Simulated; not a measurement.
SiO$_{2}$:
```cif
data_O6Si3
_chemical_formula_sum 'Si3 O6'
_space_group_name_H-M_alt 'P6222'
_space_group_IT_number 180
_space_group_name_Hall 'P 62 2 (0 0 4)'
_cell_length_a 5.10538
_cell_length_b 5.10538
_cell_length_c 5.58503
_cell_angle_alpha 90.000
_cell_angle_beta 90.000
_cell_angle_gamma 120.000
loop_
_atom_site_label
_atom_site_type_symbol
_atom_site_symmetry_multiplicity
_atom_site_Wyckoff_symbol
_atom_site_fract_x
_atom_site_fract_y
_atom_site_fract_z
_atom_site_occupancy
Si1 Si 3 c 0.50000 0.00000 0.00000 1
O1 O 6 j 0.41604 0.20802 0.16667 1
```

Relaxed at zero pressure with the unnamed program at the PBE level (PAW).

Question: The volume is raised by 3 % and shape and atoms relax at that volume. What pressure results, and how do the axes share the change?

Answer: -3.8 GPa; a 1.1 %, b 1.1 %, c 0.8 %; the energy rises by 5 meV/atom.

Question: The gap sampled on the k-mesh is 5.54 eV before. And after?

Answer: 5.37 eV.

Question: Give the new structure.

Answer: 
Space group P6₂22 (No. 180); a = b = 5.1609 Å, c = 5.6296 Å, α = β = 90.00°, γ = 120.00°

| atom | site | symmetry | x | y | z |
|---|---|---|---|---|---|
| Si | 3c | 222 | 0.5000 | 0.0000 | 0.0000 |
| O | 6j | ..2 | 0.4207 | 0.2104 | 0.1667 |

The phase is kept; no other phase was compared at this pressure.

Space group P6_222. This is a known high-temperature phase of the composition, computed here at zero pressure and temperature. Symmetry was held in the PBE relaxation; whether a distortion lowers the energy is not shown.

Potentials: the later of the program's two PAW sets.
